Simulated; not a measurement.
Given:

hypothetical Pd (diamond)

```xyz
2
Lattice="0.0000 2.9046 2.9046 2.9046 0.0000 2.9046 2.9046 2.9046 0.0000" Properties=species:S:1:pos:R:3 pbc="T T T"
Pd     4.3569     4.3569     4.3569
Pd     2.9046     2.9046     2.9046
```

Two coordinates are scanned: the volume, and the ratio of the stretch along z (the conventional c axis) to the stretch across it. Atoms keep their fractional coordinates.

The numbers are results of PBE (plane waves to 420 eV, PAW, scalar-relativistic), not measurements. k mesh 14×14×14 (Γ-centred), Fermi-Dirac smearing 0.05 eV. E stands for the smeared free energy. With partly filled bands, the response to shear is sensitive to the k mesh, so small differences along c/a are uncertain. Pd is run without spin polarisation. Pd was placed on the diamond prototype; in this space group it isn't among the measured cells at hand, so it is a hypothetical phase, unless it forms under other conditions; the measured ambient cells at hand have space group No. 225. Pd was relaxed with its symmetry unable to fall. ΔE is measured from the relaxed starting cell.

The scan covers V/V₀ from 0.960 to 1.040 in 7 points and (c/a)/(c/a)₀ from 0.920 to 1.080 in 7 points.

### Question
What shear modulus C′ = (C11 − C12)/2 follows at V = V₀, atoms clamped?

### Answer
-17 GPa. Near the relaxed cell σzz − σxx = −2Cδ (compression positive), C being this modulus and δ the logarithm of the ratio.

### Question
Which grid point, or set of equal points, is the lowest, and at what ΔE?

### Answer
V/V₀ = 0.987, (c/a)/(c/a)₀ = 0.920; V/V₀ = 1.000, (c/a)/(c/a)₀ = 0.920 (-11 meV/atom). Both lie on the edge of the scan, and the stress there still favours a smaller c/a, so this isn't a minimum of the energy.

(Under strain, the slope of the energy per volume gives the stress and its curvature an elastic modulus.)
